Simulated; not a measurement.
Relaxed-ion elastic tensor of Si$_{2}$N$_{2}$O in space group Cmc2_1 (No. 36; Si on 8b, N on 8b, O on 4a) in GPa (Voigt order), DFT-PBEsol with PAW potentials; density 2.78 g/cm³, 11.97 Å³ per atom.

```
 296  72.7  47.0   0.0   0.0   0.0
72.7   228  31.6   0.0   0.0   0.0
47.0  31.6   307   0.0   0.0   0.0
 0.0   0.0   0.0   131   0.0   0.0
 0.0   0.0   0.0   0.0  57.4   0.0
 0.0   0.0   0.0   0.0   0.0  72.8
```

**Question.** Is the crystal mechanically stable?

**Answer.** Yes: the smallest eigenvalue of C is 57.4 GPa.

**Question.** Work out the Voigt, Reuss and Hill averages.

**Answer.** K_V = 126, K_R = 124, K_H = 125; G_V = 97.6, G_R = 87.5, G_H = 92.6 GPa.

**Question.** Give Young's modulus, Poisson's ratio, Pugh's ratio and the universal anisotropy index.

**Answer.** E = 9KG/(3K + G) = 223 GPa; ν = 0.20; K/G = 1.35 (brittle by the Pugh limit of 1.75); A_U = 5G_V/G_R + K_V/K_R − 6 = 0.60.

**Question.** Estimate the sound speeds and the Debye temperature.

**Answer.** v_l = √((K + 4G/3)/ρ) = 9450 m/s, v_t = √(G/ρ) = 5770 m/s, mean 6370 m/s; Θ = (h/k)(3n/4πV)^(1/3) v_m = 829 K.

**Question.** Solve the Christoffel equation for the three sound speeds along x, y, z.

**Answer.** Eigenvalues of C_ijkl n_j n_l equal ρv² (piezoelectric stiffening left out). In km/s, slowest first: x 4.54, 5.12, 10.33; y 5.12, 6.88, 9.06; z 4.54, 6.88, 10.51.

**Question.** How much does each axis shrink under pressure?

**Answer.** Linear compressibilities β_i = Σ_j S_ij (j = 1 to 3): x 2.1, y 3.3, z 2.6 per TPa.

The workflow started from a Materials Project entry (that database holds measured and hypothetical structures alike); the Crystallography Open Database files this formula in space group No. 36, but the cells were not matched. Its standing as an ambient phase is unchecked. The PBEsol relaxation kept the symmetry of its start; its stability against distortions is not shown here.

Potentials: the earlier of the program's two PAW sets. The files were generated under PBE; for other functionals the program regenerates the frozen cores, and for LDA and PBEsol the local potential too.
